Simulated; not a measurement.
Task: AlBW in space group Cmcm (No. 63; Al on 4c, B on 4c, W on 4c) is relaxed with plane-wave PAW LDA. What lattice parameters of the conventional cell result?

Result: a = 3.172 Å, b = 13.813 Å, c = 3.082 Å.

Task: Give the free coordinates with the occupied sites.

Result: In one choice of origin and axes:

```csv
atom,site,symmetry,x,y,z
Al,4c,m2m,0.0000,0.6998,0.2500
B,4c,m2m,0.0000,0.5342,0.2500
W,4c,m2m,0.0000,0.0902,0.7500
```

Task: Is it a metal or does it have a gap at this level?

Result: No gap at this level.

The first step of the workflow began from a Materials Project structure, measured or hypothetical; the Crystallography Open Database files this formula in space group No. 63, but the cells were not matched. Its standing as an ambient phase is unchecked. Symmetry was held in the LDA relaxation; its stability against distortions is not shown here. The run is not spin-polarised. Scalar-relativistic: spin–orbit coupling is off unless named, which matters more the heavier the elements.

Potentials: the later of the program's two PAW sets.
